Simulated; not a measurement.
### Question
Each is relaxed and computed with DFT-r²SCAN with PAW potentials. Which is the only one with a gap?
(A) GdBPd3, cubic perovskite
(B) RbGdO2, R-3m (Gd on 3b, O on 6c, Rb on 3a)
(C) Pr2SiRh3, R-3m (Pr on 6c, Si on 3a, Rh on 9d)
(D) GdB2Ru3, P6/mmm (Gd on 1a, B on 2c, Ru on 3g)

### Answer
B, RbGdO2, R-3m (Gd on 3b, O on 6c, Rb on 3a). RbGdO2: gap 3.46 eV (indirect); GdBPd3: metal; GdB2Ru3: metal; Pr2SiRh3: metal. The 4f shell is in the valence, and the state reached may lie above the lowest one. Spin orders computed, not proven ground states: RbGdO2, R-3m (Gd on 3b, O on 6c, Rb on 3a) ferromagnetic; GdBPd3, cubic perovskite ferromagnetic; GdB2Ru3, P6/mmm (Gd on 1a, B on 2c, Ru on 3g) with all Gd moments parallel and small opposite moments on Ru; Pr2SiRh3, R-3m (Pr on 6c, Si on 3a, Rh on 9d) with all Pr moments parallel and small opposite moments on Rh. Standing as an ambient phase not checked: RbGdO2, R-3m (Gd on 3b, O on 6c, Rb on 3a); GdBPd3, cubic perovskite; GdB2Ru3, P6/mmm (Gd on 1a, B on 2c, Ru on 3g); Pr2SiRh3, R-3m (Pr on 6c, Si on 3a, Rh on 9d). All cells were relaxed under the symmetry of their starts (and spin orders); stability against distortions was not tested throughout. No Hubbard U is applied. Spin–orbit coupling is left out wherever it is not named.

Potentials: the later of the program's two PAW sets.
